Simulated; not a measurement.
A run. Input:

Input:
```yaml
crystal:
  lattice:
    - [4.8227484916, 0.0, 0.0]
    - [-2.4113742458, 4.1766227098, 0.0]
    - [0.0, 0.0, 15.5104462911]
  atoms:
    - { symbol: Rb, position: [0.0, 0.0, 0.0] }
    - { symbol: Rb, position: [0.0, 0.0, 0.5] }
    - { symbol: Rb, position: [0.3333333333, 0.6666666667, 0.75] }
    - { symbol: Rb, position: [0.6666666667, 0.3333333333, 0.25] }
kpoints:
  mp_grid: { grid: [10, 10, 3] }
basis: { xc_grid: 2 }
hamiltonian:
  xc: lda
  pseudopotentials: { kind: paw }
scf:
  occupations: { method: gaussian, width: 0.1 }
relax:
  f_tol: 0.01
  max_steps: 60
  cell: { stress_tol: 0.004 }
output: { eigenvalues: true }
```

Output (shortened):

```
Pseudopotential: Rb, paw, valence charge 9
Functional definition: SPW92
Crystal: 4 atoms, lattice volume = 312.424 Å³
Basis set: ecut = 420 eV, 6015 PW (Γ), exchange–correlation on 72×72×216 points (8 copies of the dense FFT grid, shifted against one another)
Bands: 22, of which v1, the nominal top of the filled ones, is band 18 counted from 1 (17 counted from 0)
Symmetry: 24 space group operations
Space group: P63/mmc (ITA 194), of the structure as read, at distance tolerance 6.8e-5 Å
k-points: 28 of 300
SCF iter   1: F=—  HF=-12683.042392 eV  |F-HF|=—  |Δ(HF+E_count)|=         —  Δρ=2.78e-3  dr2=9.75e-3  ethr=1.77e-3  ⟨swp⟩=7.2  Hψ=2937  notcnv=0
preconditioner: auto → Kerker (q_TF=auto, 1.903 Å⁻¹)
SCF iter   2: F=—  HF=-12683.039993 eV  |F-HF|=—  |Δ(HF+E_count)|=   2.40e-3  Δρ=1.42e-3  dr2=2.92e-3  ethr=2.71e-5  ⟨swp⟩=2.1  Hψ=1222  notcnv=0
SCF iter   3: F=—  HF=-12683.039855 eV  |F-HF|=—  |Δ(HF+E_count)|=   1.38e-4  Δρ=1.86e-4  dr2=1.91e-4  ethr=8.11e-6  ⟨swp⟩=2.2  Hψ=1104  notcnv=0
SCF iter   4: F=—  HF=-12683.039905 eV  |F-HF|=—  |Δ(HF+E_count)|=   5.00e-5  Δρ=8.78e-5  dr2=4.35e-5  ethr=5.30e-7  ⟨swp⟩=2.9  Hψ=1133  notcnv=0
SCF iter   5: F=—  HF=-12683.039907 eV  |F-HF|=—  |Δ(HF+E_count)|=   2.22e-6  Δρ=4.74e-5  dr2=1.18e-5  ethr=1.21e-7  ⟨swp⟩=1.8  Hψ=649  notcnv=0
SCF iter   6: F=—  HF=-12683.039906 eV  |F-HF|=—  |Δ(HF+E_count)|=   4.14e-7  Δρ=7.94e-6  dr2=4.55e-7  ethr=3.28e-8  ⟨swp⟩=2.8  Hψ=1023  notcnv=0
SCF iter   7: F=-12683.039906 eV  HF=-12683.039906 eV  |F-HF|=9.99e-9  |Δ(HF+E_count)|=   5.02e-8  Δρ=1.66e-6  dr2=1.47e-8  ethr=2.78e-10  ⟨swp⟩=7.6  Hψ=2912  notcnv=0
SCF 1 converged in 7 iterations: F = -12683.039906 eV  dr2 = 1.47e-8
relax step   1: F+E_penalty+E_count = -12683.03990645 eV  Δ(F+E_penalty+E_count) = +0.000e0 eV  max|allowed force component| = 1.099e-17 eV/Å  Δτ_max = 0.0000 Å  P = -0.007 GPa  Ω = 312.424 Å³  (7 SCF iters, dr2 threshold 1.00e-7 eV, accepted)
Crystal: 4 atoms, lattice volume = 312.343 Å³
iter 1 solved again at ethr=5.44e-10 eV; its pass at ethr=3.10e-3 eV (dr2=1.96e-7 eV) is discarded
SCF iter   1: F=—  HF=-12683.039911 eV  |F-HF|=—  |Δ(HF+E_count)|=         —  Δρ=2.28e-6  dr2=2.00e-8  ethr=5.44e-10  ⟨swp⟩=3.0  Hψ=3868  notcnv=0
preconditioner: auto → Kerker (q_TF=auto, 1.903 Å⁻¹)
SCF iter   2: F=—  HF=-12683.039911 eV  |F-HF|=—  |Δ(HF+E_count)|=   4.64e-9  Δρ=1.47e-6  dr2=1.11e-8  ethr=5.54e-11  ⟨swp⟩=1.0  Hψ=616  notcnv=0
SCF iter   3: F=—  HF=-12683.039911 eV  |F-HF|=—  |Δ(HF+E_count)|=   3.91e-9  Δρ=3.59e-7  dr2=4.82e-10  ethr=3.08e-11  ⟨swp⟩=1.8  Hψ=677  notcnv=0
SCF iter   4: F=-12683.039911 eV  HF=-12683.039911 eV  |F-HF|=1.27e-11  |Δ(HF+E_count)|=  2.40e-10  Δρ=6.25e-8  dr2=2.05e-11  ethr=1.00e-12  ⟨swp⟩=4.8  Hψ=2303  notcnv=0
SCF 2 converged in 4 iterations: F = -12683.039911 eV  dr2 = 2.05e-11
relax step   2: F+E_penalty+E_count = -12683.03991127 eV  Δ(F+E_penalty+E_count) = -4.816e-6 eV  max|allowed force component| = 1.746e-17 eV/Å  Δτ_max = 0.0000 Å  P = -0.006 GPa  Ω = 312.343 Å³  energy of the carried Pulay correction = +4.859e-7 eV  (4 SCF …
Crystal: 4 atoms, lattice volume = 311.753 Å³
Basis set: ecut = 420 eV, 6003 PW (Γ), exchange–correlation on 72×72×216 points (8 copies of the dense FFT grid, shifted against one another)
iter 1 solved again at ethr=3.10e-8 eV; its pass at ethr=3.10e-3 eV (dr2=1.12e-5 eV) is discarded
SCF iter   1: F=—  HF=-12683.039941 eV  |F-HF|=—  |Δ(HF+E_count)|=         —  Δρ=9.60e-6  dr2=5.04e-7  ethr=3.10e-8  ⟨swp⟩=3.0  Hψ=3868  notcnv=0
preconditioner: auto → Kerker (q_TF=auto, 1.904 Å⁻¹)
SCF iter   2: F=—  HF=-12683.039930 eV  |F-HF|=—  |Δ(HF+E_count)|=   1.11e-5  Δρ=6.37e-6  dr2=2.63e-7  ethr=1.40e-9  ⟨swp⟩=1.1  Hψ=619  notcnv=0
SCF iter   3: F=—  HF=-12683.039930 eV  |F-HF|=—  |Δ(HF+E_count)|=   1.02e-7  Δρ=1.45e-6  dr2=7.38e-9  ethr=7.29e-10  ⟨swp⟩=2.6  Hψ=1033  notcnv=0
SCF iter   4: F=—  HF=-12683.039930 eV  |F-HF|=—  |Δ(HF+E_count)|=   4.37e-9  Δρ=3.53e-7  dr2=4.31e-10  ethr=2.05e-11  ⟨swp⟩=1.9  Hψ=723  notcnv=0
SCF iter   5: F=-12683.039930 eV  HF=-12683.039930 eV  |F-HF|=5.09e-11  |Δ(HF+E_count)|=  2.29e-10  Δρ=1.18e-7  dr2=1.09e-10  ethr=1.00e-12  ⟨swp⟩=4.3  Hψ=2242  notcnv=0
SCF 3 converged in 5 iterations: F = -12683.039930 eV  dr2 = 1.09e-10
relax step   3: F+E_penalty+E_count = -12683.03993024 eV  Δ(F+E_penalty+E_count) = -1.897e-5 eV  max|allowed force component| = 3.542e-17 eV/Å  Δτ_max = 0.0000 Å  P = +0.001 GPa  Ω = 311.753 Å³  energy of the carried Pulay correction = +4.053e-6 eV  (5 SCF …
Crystal: 4 atoms, lattice volume = 311.753 Å³
iter 1 solved again at ethr=4.09e-7 eV; its pass at ethr=3.10e-3 eV (dr2=1.47e-4 eV) is discarded
SCF iter   1: F=—  HF=-12683.039930 eV  |F-HF|=—  |Δ(HF+E_count)|=         —  Δρ=1.07e-6  dr2=7.10e-10  ethr=4.09e-7  ⟨swp⟩=3.6  Hψ=4827  notcnv=0
preconditioner: auto → Kerker (q_TF=auto, 1.904 Å⁻¹)
SCF iter   2: F=—  HF=-12683.039927 eV  |F-HF|=—  |Δ(HF+E_count)|=   3.20e-6  Δρ=3.71e-7  dr2=1.88e-10  ethr=1.97e-12  ⟨swp⟩=4.6  Hψ=2163  notcnv=0
SCF iter   3: F=—  HF=-12683.039927 eV  |F-HF|=—  |Δ(HF+E_count)|=  2.73e-11  Δρ=2.36e-7  dr2=9.22e-11  ethr=5.23e-13 (applied; sched 1.00e-12)  ⟨swp⟩=1.0  Hψ=616  notcnv=0
SCF iter   4: F=—  HF=-12683.039927 eV  |F-HF|=—  |Δ(HF+E_count)|=  3.09e-11  Δρ=4.25e-8  dr2=1.07e-11  ethr=2.56e-13 (applied; sched 1.00e-12)  ⟨swp⟩=2.8  Hψ=1115  notcnv=0
SCF iter   5: F=—  HF=-12683.039927 eV  |F-HF|=—  |Δ(HF+E_count)|=  9.09e-12  Δρ=2.53e-8  dr2=1.86e-12  ethr=2.97e-14 (applied; sched 1.00e-12)  ⟨swp⟩=1.8  Hψ=675  notcnv=0
SCF iter   6: F=—  HF=-12683.039927 eV  |F-HF|=—  |Δ(HF+E_count)|=    0.00e0  Δρ=1.04e-8  dr2=2.57e-13  ethr=5.16e-15 (applied; sched 1.00e-12)  ⟨swp⟩=2.0  Hψ=1123  notcnv=0
SCF iter   7: F=-12683.039927 eV  HF=-12683.039927 eV  |F-HF|=3.64e-12  |Δ(HF+E_count)|=    0.00e0  Δρ=2.27e-9  dr2=1.63e-14  ethr=1.00e-12  ⟨swp⟩=4.9  Hψ=2494  notcnv=0
SCF 4 converged in 7 iterations: F = -12683.039927 eV  dr2 = 1.63e-14
relax step   4: F+E_penalty+E_count = -12683.03992662 eV  Δ(F+E_penalty+E_count) = +3.624e-6 eV  max|allowed force component| = 3.874e-17 eV/Å  Δτ_max = 0.0000 Å  P = +0.001 GPa  Ω = 311.753 Å³  stress off target by 1.77e-3 GPa  SCF on the basis re-selected …
basis re-selected at this cell: Δ(F+E_penalty+E_count) = +3.624e-6 eV, ΔP =  0.000 GPa vs the last step
the relaxation is at rest under the 24 symmetry operations that the run kept from its start: a minimum is not shown …
SCF converged after 7 iterations
Stability not checked: this state was not tested for a lower state beside it, because too few of the mixer's solves of this state at the end of the SCF gave a …
Free energy (F): -12683.039927 eV
Harris-Foulkes:  -12683.039927 eV  (|F-HF|=3.64e-12)
Internal energy: -12683.022339 eV  (E = F + TS)
E sigma→0 (E₀):  -12683.031133 eV
Entropy (-TS):   -0.017588 eV (-4.397 meV/atom)
Fermi energy:    2.384999 eV
--- Per-component energies (eV) ---
  E_band       = -455.713242
  E_kinetic    = 764.689379
  E_local      = -2722.509768  (includes V_loc(G=0)·N_el)
  E_nonlocal   = 712.256956
  E_hartree    = 743.658563
  E_xc         = -510.284268
  E_vxc        = -537.728720  (∫ρ·V_xc dr)
  E_paw        = -10094.667157  (= ΣΔE_a)
  E_vpaw       = -159.738213  (= ΣTr[D̂ρ^β])
  E_aug_tail   = -0.000007  (compensation charges beyond the density's cutoff)
  E_ewald      = -1577.251073
  E_core_change = 1.085037  (= ΣΔE_core)
  E_smearing   = -0.017588  (= −TS)
  E_closure    =  0.000000  (closes the sum)
  Σ components = -12683.039927   (vs F -12683.039927, Δ=0.00e0)
  [band-id]    e_kinetic+e_local+e_nonlocal+2·e_hartree+e_vxc+e_vpaw+e_augmentation_tail = -455.713246   (vs E_band -455.713242, Δ=-3.60e-6)
--- Forces (eV/Å), atoms counted from 1 ---
  atom   1  Rb     0.00000000     0.00000000     0.00000000
  atom   2  Rb     0.00000000     0.00000000     0.00000000
  atom   3  Rb     0.00000000     0.00000000     0.00000000
  atom   4  Rb     0.00000000     0.00000000     0.00000000
  max |Σ_I F_I| component: 4.63e-18 eV/Å
--- Stress (GPa, compression-positive) ---
       -0.000015       0.000000       0.000000
        0.000000      -0.000015       0.000000
        0.000000       0.000000       0.001768
  P = ⅓ Tr σ = 0.0006 GPa (0.006 kbar)
--- Band table (eV; the first three rows and the last of 28) ---
  k-point 0: bands = ["-26.3815", "-26.3774", "-26.3768", "-26.3727", "-10.5649", "-10.4816", "-10.4804", "-10.4208", "-10.4208", "-10.4090", "-10.4090", "-10.4088", "-10.4088", "-10.3969", "-10.3969", "-10.3937", "0.2054", "0.9908", "0.9916", "2.4960", "3.2855", "4.8161"]
  k-point 1: bands = ["-26.3809", "-26.3793", "-26.3749", "-26.3733", "-10.5539", "-10.5234", "-10.4378", "-10.4193", "-10.4193", "-10.4149", "-10.4149", "-10.4056", "-10.4029", "-10.4029", "-10.3986", "-10.3986", "0.2979", "0.5674", "1.5301", "2.1161", "3.6536", "4.2317"]
  k-point 2: bands = ["-26.3808", "-26.3769", "-26.3764", "-26.3724", "-10.5596", "-10.4836", "-10.4825", "-10.4321", "-10.4246", "-10.4173", "-10.4168", "-10.4117", "-10.4116", "-10.4087", "-10.3987", "-10.3958", "0.3199", "1.0959", "1.0966", "2.6194", "3.3009", "4.7950"]
  k-point 27: bands = ["-26.3720", "-26.3719", "-26.3711", "-26.3709", "-10.5278", "-10.5244", "-10.5227", "-10.5105", "-10.4950", "-10.4915", "-10.4789", "-10.4723", "-10.4501", "-10.4385", "-10.4331", "-10.4282", "2.8150", "2.9761", "3.4035", "3.4512", "3.5581", "3.5647"]
--- Relaxed structure (3 steps of the walk, 3 accepted, 1 SCFs on fresh bases) ---
  F+E_penalty+E_count = -12683.03992662 eV   max|allowed force component| = 3.874e-17 eV/Å   (the final SCF, on the basis selected at the relaxed cell)
  cell:  # Å, volume = 311.7529 Å³
    - [4.817500630340796, 0.0, 0.0]
    - [-2.408750315170398, 4.172077928622676, 0.0]
    - [0.0, 0.0, 15.510876469322591]
  atoms:
    - { symbol: Rb, position: [0.0, 0.0, 2.0590230357872116e-84] }
    - { symbol: Rb, position: [0.0, 0.0, 0.5] }
    - { symbol: Rb, position: [0.3333333333333333, 0.6666666666666667, 0.75] }
    - { symbol: Rb, position: [0.6666666666666667, 0.3333333333333333, 0.25] }
```

Cost: roughly 30 core-seconds on shared cores.

Space group P6_3/mmc (dhcp (α-La type)). The first step of the workflow began from a Materials Project structure, measured or hypothetical; the Crystallography Open Database copy checked does not list it. It is not the phase usual at ambient conditions (space group No. 229). The cell was relaxed with LDA under the symmetry of its start; whether a distortion lowers the energy is not shown. Spin–orbit coupling is left out wherever it is not named.

Potentials: the later of the program's two PAW sets.

The program is a plane-wave DFT code.
